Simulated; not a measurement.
Relaxed-ion elastic tensor of Nb₃Sn in space group Fm-3m (No. 225; Sn on 4a, Nb on 4b, Nb on 8c) in GPa (Voigt order), DFT-PBEsol with PAW potentials; density 9.05 g/cm³, 18.24 Å³ per atom.

```
 157   184   184   0.0   0.0   0.0
 184   157   184   0.0   0.0   0.0
 184   184   157   0.0   0.0   0.0
 0.0   0.0   0.0  53.8   0.0   0.0
 0.0   0.0   0.0   0.0  53.8   0.0
 0.0   0.0   0.0   0.0   0.0  53.8
```

Question: Is the crystal mechanically stable?

Answer: No: the smallest eigenvalue of C is -26.3 GPa.

The cell is a constructed one: a structure type filled with these elements; neither database checked (COD, Materials Project) lists it. It is not the phase usual at ambient conditions (space group No. 223). Symmetry was held in the PBEsol relaxation. At this level the phase is mechanically unstable. The run is not spin-polarised. As this level gives no gap, shear constants depend on the k-mesh and smearing (Fermi–Dirac, 0.1 eV here). Scalar-relativistic: spin–orbit coupling is off unless named, which matters more the heavier the elements.

Potentials: the earlier of the program's two PAW sets. The files were generated under PBE; for other functionals the program regenerates the frozen cores, and for LDA and PBEsol the local potential too.
